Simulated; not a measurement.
A starting guess for SrCl₂:

```
CELL_PARAMETERS angstrom
      0.00000     3.48835     3.48835
      3.48835     0.00000     3.48835
      3.48835     3.48835     0.00000
ATOMIC_POSITIONS crystal
  Sr 0.00000 0.00000 0.00000
  Cl 0.25000 0.25000 0.25000
  Cl 0.75000 0.75000 0.75000
```

**Question.** What pressure does plane-wave PAW PBEsol find here?

**Answer.** -1.1 GPa.

**Question.** Cell and atoms are relaxed under the start's symmetry. What changes?

**Answer.** The volume shrinks by 2.8 % and the energy changes by -3 meV/atom; space group Fm-3m. Structure at the end of this first relaxation, on a coarse k-mesh:
```
CELL_PARAMETERS angstrom
      0.00000     3.45532     3.45532
      3.45532     0.00000     3.45532
      3.45532     3.45532     0.00000
ATOMIC_POSITIONS crystal
  Sr 0.00000 0.00000 0.00000
  Cl 0.25000 0.25000 0.25000
  Cl 0.75000 0.75000 0.75000
```

Symmetry was held in the PBEsol relaxation.

Potentials: the later of the program's two PAW sets.
